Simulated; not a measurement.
LuPb2: relax at fixed volume, PBEsol (computed with an electronic-structure code, plane waves, PAW)

Launched as:

```bash
dft run input.yaml --threads 4 --pin off --max-ram 6144MiB --backend cpu --events-out ev --progress --plain --runs-dir out
```

Input file:

```yaml
crystal:
  lattice:
    - [-1.9477013159, 1.9477013159, 5.7658010115]
    - [1.9477013159, -1.9477013159, 5.7658010115]
    - [1.9477013159, 1.9477013159, -5.7658010115]
  atoms:
    - { symbol: Lu, position: [0.0, 0.0, 0.0] }
    - { symbol: Pb, position: [0.3395292185, 0.3395292185, 0.0] }
    - { symbol: Pb, position: [0.6604707815, 0.6604707815, 0.0] }
basis:
  ecutwfc: 420
  ecutrho_ratio: 4
kpoints:
  mp_grid: { grid: [10, 10, 10] }
hamiltonian:
  xc: pbesol
scf:
  occupations: { method: gaussian, width: 0.05 }
output:
  forces: true
  stress: true
  eigenvalues: true
relax:
  f_tol: 0.01
  max_steps: 40
  cell: { stress_tol: 0.1, fix: [volume] }
```

What does this run give?

gap on the mesh zero (metallic on this mesh); pressure -3.3 GPa; the cell vectors change by under 0.002 Å; this cell is a step in a search for zero pressure at this level, not its equilibrium.

Output (shortened):

```
Engine: dft, aarch64-unknown-linux-gnu
Crystal: 3 atoms, lattice volume = 87.491 Å³
Basis set: ecut = 420 eV, 1719 PW (Γ), FFT grids on a1+a3, a2+a3, a3, exchange–correlation on 54×54×90 points (8 copies of the dense FFT grid, shifted against one another)
Bands: 32, of which v1, the nominal top of the filled ones, is band 27 counted from 1 (26 counted from 0)
Symmetry: 16 space group operations
Space group: I4/mmm (ITA 139), of the structure as read, at distance tolerance 4.4e-5 Å
k-points: 102 of 1000
Initial wavefunctions: pseudopotential atomic-orbital guess
Functional: x = pbesol(κ = 0.804, μ = 0.12345679012345678), c = pbesol(β = 0.046)
[…]
Harris-Foulkes:  -38121.787005 eV  (|F-HF|=2.91e-11)
Internal energy: -38121.784465 eV  (E = F + TS)
E sigma→0 (E₀):  -38121.785735 eV
Entropy (-TS):   -0.002540 eV (-0.847 meV/atom)
Fermi energy:    11.998341 eV
--- Forces (eV/Å), atoms counted from 1 ---
  atom   1  Lu     0.00000000     0.00000000    -0.00000000
  atom   2  Pb     0.00000000     0.00000000    -0.00756532
  atom   3  Pb     0.00000000     0.00000000     0.00756532
--- Stress (GPa, compression-positive) ---
       -3.287223       0.000000       0.000000
        0.000000      -3.287223      -0.000000
       -0.000000       0.000000      -3.256500
  P = ⅓ Tr σ = -3.2770 GPa (-32.770 kbar)
--- Relaxed structure (2 steps of the walk, 2 accepted, 1 SCFs on fresh bases) ---
  F+E_penalty+E_count = -38121.78700525 eV   max|allowed force component| = 7.565e-3 eV/Å   (the final SCF, on the basis selected at the relaxed cell)
  cell:  # Å, volume = 87.4912 Å³
    - [-1.9475144262926505, 1.9475144262926505, 5.766907673382413]
    - [1.9475144262926505, -1.9475144262926505, 5.766907673382413]
    - [1.9475144262926505, 1.9475144262926505, -5.766907673382413]
  atoms:
    - { symbol: Lu, position: [2.947646007699639e-74, -5.150114673707941e-37, -5.150114673707941e-37] }
    - { symbol: Pb, position: [0.3390526607203809, 0.3390526607203809, -2.634333282975456e-36] }
    - { symbol: Pb, position: [0.6609473392796191, 0.6609473392796191, -5.3798288904581e-36] }
```

Time: 17 s on 4 threads of Arm Neoverse V1, with other jobs on the host, peak memory 0.57 GiB.

Caveats: spin–orbit coupling is left out; the cell typed comes from this study's own search for zero pressure; the cell was built on a prototype listed for this compound, which may not be its ambient form.
